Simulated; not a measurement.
The relaxed structure here is a generated cell of ScAl3: the first start was made by a random draw of sites in a space group, and the end was not matched to a known phase here, so it may be hypothetical.

One stationary structure of ScAl3. The numbers are results of r2SCAN (plane waves to 500 eV, PAW, scalar-relativistic), not measurements.

```cif
data_Al6Sc2
_chemical_formula_sum 'Al6 Sc2'
_space_group_name_H-M_alt 'P 1'
_space_group_IT_number 1
_cell_length_a 4.89822
_cell_length_b 4.89822
_cell_length_c 8.18061
_cell_angle_alpha 90.000
_cell_angle_beta 90.000
_cell_angle_gamma 120.000
loop_
_space_group_symop_operation_xyz
  'x, y, z'
loop_
_atom_site_label
_atom_site_type_symbol
_atom_site_fract_x
_atom_site_fract_y
_atom_site_fract_z
_atom_site_occupancy
Al1 Al 0.00000 0.00000 0.00000 1
Al2 Al 0.33333 0.66667 0.15856 1
Al3 Al 0.66667 0.33333 0.15856 1
Al4 Al 0.66667 0.33333 0.84144 1
Al5 Al 0.33333 0.66667 0.84144 1
Al6 Al 0.00000 0.00000 0.50000 1
Sc1 Sc 0.33333 0.66667 0.50000 1
Sc2 Sc 0.66667 0.33333 0.50000 1
```

Q: Determine the symmetry and give the standard cell with its independent sites.

A: Space group P6/mmm (No. 191); a = b = 4.8982 Å, c = 8.1806 Å, α = β = 90.00°, γ = 120.00°

```
atom  site  symmetry       x       y       z
----  ----  --------  ------  ------  ------
Al      1a     6/mmm  0.0000  0.0000  0.0000
Al      4h       3m.  0.3333  0.6667  0.1586
Al      1b     6/mmm  0.0000  0.0000  0.5000
Sc      2d      -6m2  0.3333  0.6667  0.5000
```

Q: Give the shortest distances between elements (the closest pairs, up to four, under 3.6 Å).

A: Al–Al 2.59 Å; Al–Sc 2.79 Å; Sc–Sc 2.83 Å.

Volume per atom: 21.25 Å³
Band gap: no gap (metallic)
Density of states at the Fermi level: about 0.58 states/eV/atom (0.05 eV Fermi–Dirac broadening, 11×11×6 k-mesh)

No spin polarisation in the result.

The run could not lower the symmetry of its start; a shaken copy of this end point relaxes with r2SCAN to P-3m1 (No. 164), 0.49 eV/atom lower.
